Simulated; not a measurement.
Si:
Space group P6₃/mmc (No. 194); a = 3.852 Å, b = 3.852 Å, c = 6.365 Å, α = 90.00°, β = 90.00°, γ = 120.00°

```json
[
 {"atom": "Si", "site": "4f", "symmetry": "3m.", "x": "0.3333", "y": "0.6667", "z": "0.0629"}
]
```

Relaxed with PBE.

Problem. Which orbitals make up the states near the band edges in plane-wave PAW PBE?

Solution. Top 1 eV of the valence band: Si 3p 97 %. Bottom 1 eV of the conduction band: Si 3p 54 %, Si 3s 32 %, outside the projected shells 14 %. Projections are on Löwdin-orthogonalised atomic valence shells; empty p or d shells of many metals are not among them.

Problem. Tabulate the density of states.

Solution. States/eV per cell of 4 atoms, in 0.25 eV bins, energy from the valence-band maximum.

```
E (eV)  total  Si 3p  Si 3s
------  -----  -----  -----
-7.85    0.05   0.02   0.03
-7.60    1.02   0.44   0.57
-7.35    1.81   0.88   0.91
-7.10    1.24   0.63   0.60
-6.85    1.54   0.86   0.67
-6.60    1.19   0.66   0.52
-6.35    1.14   0.63   0.50
-6.10    1.16   0.64   0.50
-5.85    1.09   0.61   0.47
-5.60    0.83   0.47   0.35
-5.35    0.72   0.42   0.30
-5.10    0.68   0.42   0.25
-4.85    0.97   0.72   0.24
-4.60    1.58   1.39   0.18
-4.35    1.65   1.43   0.21
-4.10    1.51   1.31   0.19
-3.85    1.92   1.71   0.19
-3.60    2.15   1.93   0.20
-3.35    2.05   1.86   0.17
-3.10    2.54   2.34   0.17
-2.85    2.57   2.40   0.14
-2.60    3.09   2.91   0.15
-2.35    2.92   2.75   0.13
-2.10    3.48   3.33   0.11
-1.85    2.96   2.85   0.07
-1.60    2.18   2.10   0.05
-1.35    1.51   1.45   0.03
-1.10    1.01   0.97   0.02
-0.85    0.72   0.70   0.01
-0.60    0.45   0.44   0.00
-0.35    0.23   0.22   0.00
-0.10    0.06   0.06   0.00
0.15     0.00   0.00   0.00
0.40     0.01   0.00   0.00
0.65     0.30   0.15   0.10
0.90     0.98   0.50   0.34
1.15     1.45   0.79   0.46
1.40     2.07   1.17   0.60
1.65     2.79   1.64   0.73
1.90     2.22   1.30   0.55
2.15     2.31   1.38   0.51
2.40     3.12   1.98   0.56
2.65     2.91   1.95   0.43
2.90     3.16   2.08   0.47
3.15     2.99   1.93   0.43
3.40     3.22   2.13   0.38
3.65     2.95   1.87   0.41
3.90     2.12   1.31   0.29
4.15     2.54   1.57   0.29
4.40     2.99   1.79   0.36
4.65     2.54   1.43   0.28
4.90     1.89   0.99   0.19
```

Space group P6_3/mmc. The first step of the workflow began from a Materials Project structure, measured or hypothetical; the Crystallography Open Database copy checked does not list it. It is not the phase usual at ambient conditions (space group No. 227). The PBE relaxation kept the symmetry of its start; its stability against distortions is not shown here.

Potentials: the later of the program's two PAW sets.
